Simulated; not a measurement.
TiPbO$_{3}$ (cubic perovskite): values from a third-order Birch-Murnaghan fit to a volume scan beside measured ones. Computed values: PBE (plane waves to 420 eV, PAW, scalar-relativistic). Spin-orbit coupling is left out, though Pb is heavy. The PAW data are the program's earlier set. This is a high-temperature form of TiPbO3. TiPbO3 is run without spin polarisation. TiPbO3 was relaxed with its symmetry unable to fall.

| quantity | reference | kind | PBE | difference |
|---|---|---|---|---|
| Lattice constant a (Å) | 3.93 | measured at or taken to low temperature | 3.967 | +0.9 % |

PBE overestimates the lattice constant a by 0.9 %.

References as given in: D. I. Bilc, R. Orlando, R. Shaltaf et al., Physical Review B (2008), arXiv:0805.0753.

(A scan under strain: stresses follow from slopes of the energy per volume, elastic moduli from its curvatures.)
